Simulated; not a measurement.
Al$_{3}$Pt$_{2}$ (La2O3 or Ni2Al3 type, P-3m1) is relaxed with r²SCAN (plane waves, PAW). What lattice parameters of the conventional cell result?

a = 4.213 Å, c = 5.186 Å.

Give the free coordinates with the occupied sites.

In one choice of origin and axes:

| atom | site | symmetry | x | y | z |
|---|---|---|---|---|---|
| Al | 1a | -3m. | 0.0000 | 0.0000 | 0.0000 |
| Al | 2d | 3m. | 0.6667 | 0.3333 | 0.3528 |
| Pt | 2d | 3m. | 0.3333 | 0.6667 | 0.1661 |

The first step of the workflow began from a Materials Project structure, measured or hypothetical; the Crystallography Open Database copy checked does not list it. Its standing as an ambient phase is unchecked. The r²SCAN relaxation kept the symmetry of its start; whether a distortion lowers the energy is not shown. The run is not spin-polarised. Axis ratios of metals converge slowly with the k-mesh, so a and c are less sure than the volume. Scalar-relativistic: spin–orbit coupling is off unless named, which matters more the heavier the elements.

Potentials: the later of the program's two PAW sets.
